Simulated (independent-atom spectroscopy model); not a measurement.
Mg₂C₃: calculated X-ray and electron spectroscopy data

Density 2.562 g/cm³ (from a cell in the Crystallography Open Database); formula mass 84.7 g/mol; mass fractions Mg 57.4 %, C 42.6 %.

**Photon attenuation.** Calculated by the mixture rule from the Elam, Ravel and Sieber tables (narrow beam).

| hν (keV) | μ/ρ (cm²/g) | half-value layer (mm) | photo (%) | coherent (%) | incoherent (%) |
| --- | --- | --- | --- | --- | --- |
| 5 | 99.06 | 0.0273 | 99.1 | 0.8 | 0.1 |
| 8.048 | 24.83 | 0.109 | 97.6 | 1.9 | 0.4 |
| 17.48 | 2.581 | 1.05 | 87.9 | 6.4 | 5.6 |
| 20 | 1.775 | 1.52 | 83.9 | 7.6 | 8.4 |
| 34.3 | 0.4865 | 5.56 | 55.5 | 11.9 | 32.6 |
| 40 | 0.3687 | 7.34 | 44.8 | 12.1 | 43.1 |
| 48.2 | 0.2812 | 9.62 | 32.2 | 11.5 | 56.3 |
| 50 | 0.2687 | 10.1 | 29.9 | 11.3 | 58.8 |
| 122.1 | 0.1484 | 18.2 | 3.0 | 3.9 | 93.1 |
| 313 | 0.1048 | 25.8 | 0.2 | 0.9 | 98.9 |

**Core-loss edges.** Simulated for a thin specimen: atoms × partial cross section (first Born approximation, Dirac-Hartree-Slater continuum), single scattering, no white lines or giant resonances. Listed are K, p, d and f edges from 35 to 3200 eV; where a pair is split by more than 0.35 of the window only the lower edge is given, and overlap of windows is ignored.

Conditions: 300 keV beam, collection semi-angle 10 mrad, window 100 eV.

| edge (eV) | assignment | relative intensity | cross section (b) |
| --- | --- | --- | --- |
| 49 | Mg L2,3 | 100.0 | 160000 |
| 284 | C K | 4.3 | 4530 |
| 1303 | Mg K | 0.10 | 161 |

**Photoelectron survey.** Simulated survey. Each area is atoms × Dirac-Hartree-Slater cross section × dipole angular factor (unpolarised light) × TPP-2M mean free path, with flat transmission and tabulated elemental binding energies, so there are no chemical shifts. The TPP-2M gap parameter is set to 0, which shortens the paths if the solid is an insulator. At this photon energy non-dipole terms are ignored and TPP-2M is extrapolated. Listed are full shells bound by more than 14 eV, with kinetic energy above 150 eV and area above 1 % of the strongest (a doublet is listed only if both partners pass the cuts on binding and kinetic energy, and then whole if its stronger partner passes 1 %); Auger lines and the 2s levels of N, O and F are left out, and shallow levels are bands in real solids.

Conditions: photon energy 5414.7 eV, 90° between source and analyser.

```csv
binding energy (eV),assignment,relative intensity
88.6,Mg 2s,7.2
284.2,C 1s,10.5
1303.0,Mg 1s,100.0
```

**X-ray optical constants.** Computed refractive index n = 1 − δ + iβ (Henke tables, independent atoms, no near-edge structure). The attenuation length counts photoabsorption alone, and no critical angle is given where β exceeds 0.3 δ.

```
hν (eV)          δ          β  attenuation length (μm)  critical angle (°)
    116  2.140e-02  1.489e-02                   0.0571                   –
    165  1.328e-02  7.043e-03                   0.0849                   –
    277  4.159e-03  1.389e-03                    0.256                   –
  929.7  5.755e-04  4.725e-05                     2.25                1.94
 4510.8  2.646e-05  7.454e-07                     29.3               0.417
   4530  2.624e-05  7.332e-07                     29.7               0.415
 5414.7  1.830e-05  3.646e-07                     50.0               0.347
 8047.8  8.227e-06  7.587e-08                      162               0.232
  15900  2.094e-06  4.862e-09                     1280               0.117
22162.9  1.076e-06  1.242e-09                     3590              0.0840
```

The total electron density is 0.765 per Å³.
